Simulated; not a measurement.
Stress against strain in Hf

```xyz
1
Lattice="0.0000 2.2200 2.2200 2.2200 0.0000 2.2200 2.2200 2.2200 0.0000" Properties=species:S:1:pos:R:3 pbc="T T T"
Hf    0.0000    0.0000    0.0000
```

The geometry is COD entry 1534929, unchecked; take it as a test cell.

Spin–orbit coupling is left out, though it moves levels of the heavy atoms by tenths of an eV or more.

These are results of DFT, LDA, all-electron LAPW, scalar-relativistic, not measurements.

Numerical set-up: a Γ-centred 13×13×13 k mesh, Fermi–Dirac smearing of 0.03 eV, basis error target 1 meV/atom, no spin polarisation.

The strain is applied along the Cartesian axes of the cell as listed (the other components stay zero). Fractional coordinates are held (clamped ions).

σ is the change of stress from the unstrained cell, whose pressure is -5.48 GPa (positive in compression); in σ tension is positive, so slopes are stress–strain coefficients at that pressure. In a metal the k mesh adds noise.

Only quantities that a quadratic follows smoothly over the whole series are listed; rougher ones are left out.

```
    εzz  σzz (GPa)  σxx (GPa)
-0.0300      -3.71      -2.86
-0.0200      -2.35      -1.91
-0.0100      -1.12      -0.95
 0.0000       0.00       0.00
 0.0200       2.59       1.57
 0.0300       3.96       2.24
```

Q: Fit the series and read off the stiffness at zero strain.

A: Least-squares fits y = p0 + p1 x + p2 x² to the rows give σzz (GPa): p1 = 126, p2 = 69; σxx (GPa): p1 = 85.7, p2 = -310. So C11 = 126 GPa and C12 = 86 GPa, which gives B = (C11 + 2 C12)/3 = 99 GPa.

Q: One run, at εzz = 0.0100, is withheld. Predict its row.

A: The fits give 1.34, 0.79; the run gave 1.21, 0.85.

Run times: 7 timed runs behind this needed 9.1 to 26 s of wall time each (median 23 s), on one thread of Arm Neoverse V1 or Intel Xeon 6975P-C (Granite Rapids). Launch command: `dft run input.yaml --threads 1 --pin off --max-ram 3072MiB --backend cpu --events-out ev --progress --plain --runs-dir out`. The hosts were shared, and the program was a development build.
